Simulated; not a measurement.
An input:

Input:
```yaml
crystal:
  lattice:
    - [-2.1936114624, 2.1936114624, 5.0590950312]
    - [2.1936114624, -2.1936114624, 5.0590950312]
    - [2.1936114624, 2.1936114624, -5.0590950312]
  atoms:
    - { symbol: La, position: [0.0, 0.0, 0.0] }
    - { symbol: Ge, position: [0.6241558078, 0.6241558078, 0.0] }
    - { symbol: Ge, position: [0.3758441922, 0.3758441922, 0.0] }
    - { symbol: Pd, position: [0.25, 0.75, 0.5] }
    - { symbol: Pd, position: [0.75, 0.25, 0.5] }
kpoints:
  mp_grid: { grid: [13, 13, 13] }
hamiltonian:
  xc: r2scan
  pseudopotentials: { kind: paw }
scf:
  occupations: { method: gaussian, width: 0.05 }
relax:
  f_tol: 0.01
  max_steps: 60
  cell: { stress_tol: 0.015 }
output: { eigenvalues: true }
```

**Question.** How many symmetry operations and irreducible k-points will the run report?

**Answer.** 16 operations, 196 of 2197 k-points.

**Question.** With a cutoff of 500 eV, how many plane waves at Γ?

**Answer.** 2451.

It took very roughly 5 core-minutes on shared server cores.

Space group I4/mmm. The first step of the workflow began from a Materials Project structure, measured or hypothetical; the Crystallography Open Database copy checked does not list it. Its standing as an ambient phase is unchecked. Symmetry was held in the r²SCAN relaxation; its stability against distortions is not shown here. No spin polarisation was allowed. Scalar-relativistic: spin–orbit coupling is off unless named, which matters more the heavier the elements.

Potentials: the later of the program's two PAW sets.

The program is a plane-wave DFT code.
